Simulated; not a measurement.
Monolayer Ta2F2N (M2XT2 MXene (fcc sites)-type, P-3m1 in the vacuum cell, 5 atoms) under equal strain ε along x and y, atoms relaxed, plane-wave PAW PBE. Strained cells keep size and symmetry, so buckling is not allowed; words on stability below refer to the unstrained layer.

| ε (%) | tension xx (N/m) |
|---|---|
| -4 | -19.11 |
| -2 | -8.48 |
| 0 | 0.00 |
| 2 | ? |
| 4 | 10.09 |

**Question.** Fit the shown tensions and predict the withheld one.

**Answer.** A parabola gives σ = -0.02 + 365.2ε + (-2807)ε² N/m, whose slope estimates C11 + C12. At ε = 0.02 that is 6.16 N/m. The run itself gave 5.08 N/m.

The layer was typed in or built on a layer type; whether it exists free-standing was not checked. Symmetry was held in the PBE relaxation; its stability against distortions is not shown here. The workflow began spin-polarised and lost its moments. Spin–orbit coupling is left out wherever it is not named.

Potentials: the later of the program's two PAW sets.
